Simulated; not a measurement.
A starting guess for Ge2Sb2TeSe4:

```
CELL_PARAMETERS angstrom
      3.95108     0.00000     0.00000
     -1.97554     3.42173     0.00000
      0.00000     0.00000    16.67496
ATOMIC_POSITIONS crystal
  Ge 0.00000 0.00000 0.33225
  Ge 0.00000 0.00000 0.66775
  Sb 0.33333 0.66667 0.11266
  Sb 0.66667 0.33333 0.88734
  Te 0.00000 0.00000 0.00000
  Se 0.33333 0.66667 0.79011
  Se 0.66667 0.33333 0.20989
  Se 0.33333 0.66667 0.41104
  Se 0.66667 0.33333 0.58896
```

### Question
What pressure and largest force component does plane-wave PAW PBE+D3(BJ) find here?

### Answer
3.4 GPa and 1.40 eV/Å.

### Question
Cell and atoms are relaxed under the start's symmetry. What changes?

### Answer
The volume grows by 4.1 % and the energy changes by -48 meV/atom; space group P-3m1. Structure at the end of this first relaxation, on a coarse k-mesh:
```
CELL_PARAMETERS angstrom
      4.01304     0.00000     0.00000
     -2.00652     3.47540     0.00000
      0.00000     0.00000    16.82938
ATOMIC_POSITIONS crystal
  Ge 0.00000 0.00000 0.34809
  Ge 0.00000 0.00000 0.65191
  Sb 0.33333 0.66667 0.12433
  Sb 0.66667 0.33333 0.87567
  Te 0.00000 0.00000 0.00000
  Se 0.33333 0.66667 0.78249
  Se 0.66667 0.33333 0.21751
  Se 0.33333 0.66667 0.42405
  Se 0.66667 0.33333 0.57595
```

The start of the workflow was typed in or built on a structure type; neither database checked (COD, Materials Project) lists it. Its standing as an ambient phase is unchecked. The PBE+D3(BJ) relaxation kept the symmetry of its start; its stability against distortions is not shown here. Scalar-relativistic: spin–orbit coupling is off unless named, which matters more the heavier the elements.

Potentials: the later of the program's two PAW sets.
